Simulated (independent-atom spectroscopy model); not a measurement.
Simulated: angle-resolved photoelectron peak ratio of a uniform film on a substrate, with effective attenuation lengths from TPP-2M inelastic mean free paths (nominal band gaps) corrected for elastic scattering by the single-scattering albedo, Dirac-Hartree-Slater cross sections, magic-angle geometry in the dipole approximation. Angles are from the surface normal. Film Sn (6.84 g/cm³) on Si (2.33 g/cm³), photon energy 5414.7 eV, peaks Sn 2p3/2 (film) and Si 1s (substrate).

Attenuation lengths: 2.54 nm for the film peak in the film, 5.54 nm for the substrate peak in the film and 6.42 nm in the substrate.

Problem. The model is R = R∞·[1 − exp(−d/(L_f cos θ))]/exp(−d/(L_s cos θ)), with L_f and L_s the lengths of the film and substrate peaks in the film, and R∞ = 1.828 the ratio of the two bulk signals. How thick is the film?

| emission angle (°) | film/substrate ratio |
| --- | --- |
| 0 | 3.78 |
| 10 | 3.86 |
| 20 | 4.09 |
| 30 | 4.53 |
| 40 | 5.34 |
| 45 | 5.97 |
| 50 | 6.88 |
| 55 | 8.26 |

Solution. d = 4.9 nm. At normal emission 1 − exp(−d/L_f) = 0.854 and exp(−d/L_s) = 0.413, which gives R ≈ 3.78.
